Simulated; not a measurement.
ScIr: course of a relaxation

Level of theory: DFT r2SCAN, scalar-relativistic, plane waves, PAW. Settings: 500 eV cutoff, 14×14×14 k-mesh, Gaussian smearing of 0.10 eV, no spin polarisation.

What was changed in ScCo: Co → Ir on all its sites, cell and atoms relaxed.

Spin–orbit coupling is left out, which can shift energies with elements as heavy as these.

Command:

```bash
dft run input.yaml --threads 1 --pin off --max-ram 2560MiB --backend cpu --events-out ev --progress --plain --runs-dir out
```

Input:

```yaml
crystal:
  lattice:
    - [3.244703752, 0.0, 0.0]
    - [0.0, 3.244703752, 0.0]
    - [0.0, 0.0, 3.244703752]
  atoms:
    - { symbol: Sc, position: [0.5, 0.5, 0.5] }
    - { symbol: Ir, position: [0.0, 0.0, 0.0] }
basis:
  ecutwfc: 500
kpoints:
  mp_grid: { grid: [14, 14, 14] }
hamiltonian:
  xc: r2scan
scf:
  occupations: { method: gaussian, width: 0.1 }
output:
  forces: true
  stress: true
  eigenvalues: true
relax:
  adjacent_minimum: "off"
  f_tol: 0.01
  max_steps: 60
  cell: { stress_tol: 0.1 }
```

F is the free energy. Steps run on the plane waves of an earlier cell, but the last one, and at times one on the way, on a freshly chosen basis, so a repeated geometry can differ a little in energy.

At step 2 the energy rises: a step can overshoot before the optimiser corrects it.

Steps:

```
step F − F(1) (eV) largest force component (eV/Å) V (Å³/atom) P (GPa)
   1         0.0000                           0.000       17.080    -5.13
   2         0.0503                           0.000       15.613    12.24
   3        -0.0173                           0.000       16.619    -0.53
   4        -0.0176                           0.000       16.570    -0.01
   5        -0.0169                           0.000       16.570    -0.02
```

Relaxed structure:

```
CELL_PARAMETERS angstrom
3.21207 0.00000 0.00000
0.00000 3.21207 0.00000
0.00000 0.00000 3.21207
ATOMIC_POSITIONS crystal
Sc 0.50000 0.50000 0.50000
Ir 0.00000 0.00000 0.00000
```

The structure is cubic, space group Pm-3m (No. 221). Conventional cell: a = 3.212 Å, b = 3.212 Å, c = 3.212 Å, α = 90.00°, β = 90.00°, γ = 90.00°. Around Sc (site symmetry m-3m) lie 8 Ir at 2.78 Å. Ir (site symmetry m-3m) is surrounded by 8 Sc at 2.78 Å.

The run converged. It took 48 s on 1 thread of Arm Neoverse V1, on a shared host, peak memory 0.41 GiB.